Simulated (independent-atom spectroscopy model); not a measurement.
X-ray reflectivity of LiNbO₃ / TaN / Hf / ZnO / GaAs

Calculated: specular X-ray reflectivity by Parratt recursion with Névot-Croce roughness and Henke factors; no beam divergence or background; θ is the grazing angle of incidence, not 2θ. Photon energy 10000 eV; layers from the top.

```
 layer  density (g/cm³)  thickness (nm)  roughness of its top (nm)
LiNbO₃             4.55            17.2                        0.4
   TaN            12.33            2.41                       0.78
    Hf            11.47            7.28                       0.76
   ZnO             5.36            41.6                       0.86
  GaAs             5.32       substrate                       0.44
```

```tsv
θ (°)	log₁₀ R
0.06	-0.01
0.07	-0.01
0.08	-0.01
0.09	-0.01
0.1	-0.01
0.11	-0.01
0.12	-0.01
0.13	-0.01
0.14	-0.02
0.15	-0.02
0.16	-0.02
0.17	-0.02
0.18	-0.03
0.19	-0.03
0.2	-0.03
0.21	-0.04
0.22	-0.05
0.23	-0.06
0.24	-0.08
0.25	-0.12
0.26	-0.19
0.27	-0.35
0.28	-0.64
0.29	-0.76
0.3	-0.59
0.31	-0.47
0.32	-0.42
0.33	-0.43
0.34	-0.48
0.35	-0.57
0.36	-0.70
0.37	-0.90
0.38	-1.17
0.39	-1.50
0.4	-1.76
0.41	-1.79
0.42	-1.68
0.43	-1.60
0.44	-1.60
0.45	-1.64
```

The reflectivity stays below one half from 0.27° on. Away from its ends the grid shows 2 minima deeper than 0.02 in log₁₀ R, and log₁₀ R is -1.6 at 0.45°.
